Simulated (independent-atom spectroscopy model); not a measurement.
# Ion backscattering of KSn₂Br₅

Material: KSn₂Br₅, density 4.304 g/cm³ (from a DFT-relaxed cell). Calculated for a thin film: kinematic factor at the mean atomic weight, Rutherford cross section in the laboratory frame with L'Ecuyer screening, area = atoms × cross section. Energy loss, isotope splitting and nuclear resonances are left out, resolution is ideal, and atoms about as light as the ion give no peak.

Input settings:

```yaml
task: "rbs"
elements: ["K", "Sn", "Br"]
counts: [1, 2, 5]
density: 4.304   # g/cm^3
ion: "He"
ion_energy: 1.5   # MeV
scattering_angle: 150   # deg
```

Conditions: 1.5 MeV ⁴He ions, scattering angle 150°.

| energy (keV) | assignment | relative intensity | kinematic factor | cross section (b/sr) |
| --- | --- | --- | --- | --- |
| 1022 | K | 5.8 | 0.6815 | 0.935 |
| 1244 | Br | 100.0 | 0.8293 | 3.20 |
| 1323 | Sn | 81.5 | 0.8817 | 6.52 |

**Question.** How do the shares of the listed intensity compare with the atomic fractions?

**Answer.** Br: 53.4 % of the intensity, 62.5 % of the atoms; Sn: 43.5 % of the intensity, 25.0 % of the atoms; K: 3.1 % of the intensity, 12.5 % of the atoms. The Rutherford cross section grows roughly as Z².
